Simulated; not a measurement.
K₂NaFeF₆:
```
K2NaFeF6
1.0
    0.00000     4.18486     4.18486
    4.18486     0.00000     4.18486
    4.18486     4.18486     0.00000
K Na Fe F
2 1 1 6
Direct
  0.25000   0.25000   0.25000
  0.75000   0.75000   0.75000
  0.50000   0.50000   0.50000
  0.00000   0.00000   0.00000
  0.76882   0.76882   0.23118
  0.23118   0.23118   0.76882
  0.23118   0.76882   0.76882
  0.76882   0.23118   0.23118
  0.76882   0.23118   0.76882
  0.23118   0.76882   0.23118
```
The run is spin-polarised; directions of the spins, atom by atom: 0 0 0 ↑ 0 0 0 0 0 0.

Relaxed with HSE06. Special points in fractions of this cell's reciprocal vectors: Γ (0.000, 0.000, 0.000); X (0.500, 0.000, 0.500); U (0.625, 0.250, 0.625); K (0.375, 0.375, 0.750); L (0.500, 0.500, 0.500); W (0.500, 0.250, 0.750).

Question: List the band energies nearest the valence-band maximum at these points for plane-wave PAW HSE06.

Answer: In eV from the valence-band maximum; about four levels below and three above (degenerate sets whole), none deeper than 8.9 eV; points with the same levels are listed once.

| k | below | above |
|---|---|---|
| Γ ↑ | -1.26 -1.26 -1.26 0.00 0.00 | 7.85 11.10 11.10 |
| X ↑ | -1.64 -1.64 -1.27 -0.49 0.00 | 10.45 10.97 11.72 |
| U ↑ | -1.56 -1.36 -0.36 -0.04 | 10.77 10.95 11.18 |
| L ↑ | -1.53 -1.53 -1.41 -0.08 -0.08 | 10.00 10.19 12.14 12.14 |
| W ↑ | -1.44 -1.44 -0.35 -0.06 | 11.09 11.09 11.24 |
| Γ ↓ | -1.31 -1.31 -1.31 -1.03 -1.03 -1.03 | 5.32 5.32 5.32 |
| X ↓ | -1.47 -1.47 -1.46 -1.46 -1.04 | 5.32 5.42 5.42 |
| U ↓ | -1.44 -1.41 -1.36 -1.12 | 5.34 5.40 5.41 |
| L ↓ | -1.39 -1.39 -1.26 -1.26 -1.19 | 5.35 5.37 5.37 |
| W ↓ | -1.56 -1.48 -1.21 -1.21 | 5.37 5.37 5.42 |

Space group Fm-3m. The workflow started from a Materials Project entry (that database holds measured and hypothetical structures alike); the Crystallography Open Database copy checked does not list it. Whether it is the stable phase at ambient conditions was not checked. The HSE06 relaxation kept the symmetry of its start; its stability against distortions is not shown here. Spin order of the final state: ferromagnetic, chosen from 3 collinear starts compared on coarse meshes with r²SCAN (ties went to the first, and starts can fall back to one state), not a proven ground state. Other orbital occupations within this spin state were not tried. The hybrid was solved on a coarse mesh, the path and, where they were found, the r²SCAN edge points; its band edges are the extreme levels among these.

Potentials: the later of the program's two PAW sets.
